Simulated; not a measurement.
The relaxation started from an entry of Materials Project.

One stationary structure of Ca2RuO4. Method: PBEsol (plane waves to 420 eV, PAW, scalar-relativistic).

```
CELL_PARAMETERS angstrom
      6.20837    -2.61721     0.00000
      6.20837     2.61721     0.00000
      0.00000     0.00000     5.23521
ATOMIC_POSITIONS crystal
  Ca 0.65347 0.65347 0.00000
  Ca 0.34653 0.34653 0.00000
  Ca 0.84653 0.84653 0.50000
  Ca 0.15347 0.15347 0.50000
  Ru 0.00000 0.00000 0.00000
  Ru 0.50000 0.50000 0.50000
  O  0.33415 0.33415 0.50000
  O  0.66585 0.66585 0.50000
  O  0.16585 0.16585 0.00000
  O  0.83415 0.83415 0.00000
  O  0.18430 0.81570 0.68431
  O  0.81570 0.18430 0.31569
  O  0.31570 0.68430 0.18431
  O  0.68430 0.31570 0.81569
```

Task: Find the space group and the Wyckoff positions (tolerance 0.01 Å).

Result: Space group Cmce (No. 64); a = 12.4167 Å, b = 5.2344 Å, c = 5.2352 Å, α = 90.00°, β = 90.00°, γ = 90.00°

| atom | site | symmetry | x | y | z |
|---|---|---|---|---|---|
| Ca | 8d | 2.. | 0.3465 | 0.0000 | 0.0000 |
| Ru | 4a | 2/m.. | 0.0000 | 0.0000 | 0.0000 |
| O | 8d | 2.. | 0.1658 | 0.0000 | 0.0000 |
| O | 8f | m.. | 0.5000 | 0.1843 | 0.1843 |

Task: Give the shortest distances between elements (the closest pairs, up to four, under 3.6 Å).

Result: O–Ru 1.91 Å; Ca–O 2.24 Å; O–O 2.71 Å; Ca–Ru 3.24 Å.

The volume per atom is 12.15 Å³ and the band gap is zero (metallic). The density of states at the Fermi level comes out as about 0.34 states/eV/atom (0.05 eV Fermi–Dirac broadening, 8×8×7 k-mesh) and the magnetic moment comes out as net 0.16 μB/atom, ferromagnetic.

Spin state reached: ferromagnetic (net 0.16 μB/atom); other spin orders were not run from this start. The d or f electrons are treated with no Hubbard U.

The run could not lose the symmetry of its start, in which the RuO6 octahedra are rotated but not tilted. Real Ca2RuO4 has tilted octahedra (Pbca) and is an antiferromagnetic Mott insulator at low temperature, so this ferromagnetic metal is not its ground state.
